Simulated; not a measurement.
BAsO4:
```
BAsO4
1.0
   -2.28770     2.28770     3.43268
    2.28770    -2.28770     3.43268
    2.28770     2.28770    -3.43268
As B O
1 1 4
Direct
  0.00000   0.00000   0.00000
  0.75000   0.25000   0.50000
  0.40920   0.28713   0.43030
  0.71287   0.14317   0.12207
  0.85683   0.97891   0.56970
  0.02109   0.59080   0.87793
```

Relaxed with PBE. Special points in fractions of this cell's reciprocal vectors: Γ (0.000, 0.000, 0.000); X (0.000, 0.000, 0.500); P (0.250, 0.250, 0.250); N (0.000, 0.500, 0.000); M (0.500, 0.500, -0.500); S (0.361, 0.639, -0.361); S0 (-0.361, 0.361, 0.361); R (-0.222, 0.222, 0.500); G (0.500, 0.500, -0.222).

Problem. List the band energies nearest the valence-band maximum at these points for PBE in a plane-wave PAW code.

Solution. In eV from the valence-band maximum; about four levels below and three above (degenerate sets whole), none deeper than 8.9 eV; points with the same levels are listed once.

| k | below | above |
|---|---|---|
| Γ | -0.73 -0.73 -0.49 -0.46 -0.46 | 4.45 7.62 9.47 9.47 |
| X | -0.65 -0.28 -0.25 -0.22 | 5.43 8.50 8.66 |
| P | -0.67 -0.40 -0.35 -0.24 | 5.44 8.34 8.58 |
| N | -1.10 -0.78 -0.28 -0.01 | 5.38 8.33 8.61 |
| M | -1.88 -1.60 0.00 0.00 | 5.99 8.16 8.27 8.27 |
| S | -1.32 -0.94 -0.13 -0.10 | 5.76 7.87 8.39 |
| R | -0.86 -0.64 -0.19 -0.14 | 5.61 8.10 8.64 |

Space group I-4. The workflow started from an entry of the Crystallography Open Database (COD), which files this formula under 2 space groups. Whether it is the stable phase at ambient conditions was not checked. Symmetry was held in the PBE relaxation; its stability against distortions is not shown here. Scalar-relativistic: spin–orbit coupling is off unless named, which matters more the heavier the elements.

Potentials: the later of the program's two PAW sets.
